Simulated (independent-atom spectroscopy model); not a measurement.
## Nd₃S₃N: ion backscattering

Material: Nd₃S₃N, density 5.547 g/cm³ (from a DFT-relaxed cell). Simulated ion backscattering from a thin film (Rutherford cross sections with L'Ecuyer screening, mean atomic weights, no energy loss or resonances); ideal resolution, and atoms about as light as the ion give no peak.

Conditions: 1.5 MeV ⁴He ions, scattering angle 170°.

```csv
energy (keV),assignment,relative intensity,kinematic factor,cross section (b/sr)
467,N,0.39,0.3113,0.0968
911,S,7.0,0.6076,0.579
1344,Nd,100.0,0.8957,8.28
```

Problem. How do the shares of the listed intensity compare with the atomic fractions?

Solution. Nd: 93.1 % of the intensity, 42.9 % of the atoms; S: 6.5 % of the intensity, 42.9 % of the atoms; N: 0.4 % of the intensity, 14.3 % of the atoms. The Rutherford cross section grows roughly as Z².
